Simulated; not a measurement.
## AcIr (NaTl-type structure)

The computed numbers are results of PBEsol, scalar-relativistic (no spin polarisation) in a plane-wave PAW code at 600 eV, 8×8×8 k-mesh, Gaussian smearing of 0.05 eV; PAW files: the program's generated set soft_2.

```xyz
4
Lattice="0.0000 3.7368 3.7368 3.7368 0.0000 3.7368 3.7368 3.7368 0.0000" Properties=species:S:1:pos:R:3 pbc="T T T"
Ac    5.6052    5.6052    5.6052
Ac    3.7368    3.7368    3.7368
Ir    0.0000    0.0000    0.0000
Ir    1.8684    1.8684    1.8684
```

This is a trial structure made by placing the elements on a prototype's sites, so it needn't be the stable form.

At this volume the pressure is -11.5 GPa, so the search was stopped short, and this level's equilibrium lies at a smaller volume.

Path: Γ–X–U | K–Γ–L–W–X, with Γ = (0.000, 0.000, 0.000), X = (0.500, 0.000, 0.500), U = (0.625, 0.250, 0.625), K = (0.375, 0.375, 0.750), L = (0.500, 0.500, 0.500), W = (0.500, 0.250, 0.750) in reciprocal vectors of the calculation's cell.

Bands as a text map, energy in eV from the Fermi level (dashes), each leg drawn with the same width:
```
  2.79 | **        *******  ***    *      ********      
  2.57 |*  **  ********** *    **   * **** **     ******
  2.36 |   *  *          * *      *       *             
  2.14 |    **            * *        *   *              
  1.93 |                           ** ***               
  1.71 |   *                                            
  1.50 |    *                                           
  1.29 |  *                                             
  1.07 | *   *              **                          
  0.86 |*         ******      ****                      
  0.64 | *    * **      *  * *   ********        *****  
  0.43 |       ****         *     *      *   ****     **
  0.21 |  *        **     ***      *      ****          
  0.00 |---****------*---**-----------------*-----------
 -0.21 |*************************** *       ************
 -0.43 |   *   ********** * *      *       *         ***
 -0.64 |    ***  ***********        **    ****     **   
 -0.86 |*****             * *****    ******** *****     
 -1.07 | *   *            * ***  **** *****  *          
 -1.29 |      *         *****      * *************      
 -1.50 |* *        *******    ***   *    *        **    
 -1.71 | **  ***********  ****   *****************  ****
 -1.93 |  ************   ** *         ********    ******
 -2.14 |   ** *    **********     *  *   ****     ***   
 -2.36 |    **           ***       **       ******      
 -2.57 |    **                      **                  
 -2.79 |  **               **      *  *                 
 -3.00 | ** *            **  *   **    ****             
        Γ      X      UK       Γ       L       W       X
```

(1) By these bands, is it a metal or an insulator, and if it has a gap, where are the band edges on this path?

Answer:

(1) A metal: bands cross the Fermi level.

No spin–orbit coupling, a notable omission for heavy elements.

Run time: the PBEsol single point behind this (4 atoms in its input) took 19 s (wall time) on 4 threads (processor not recorded). The program was a development build.
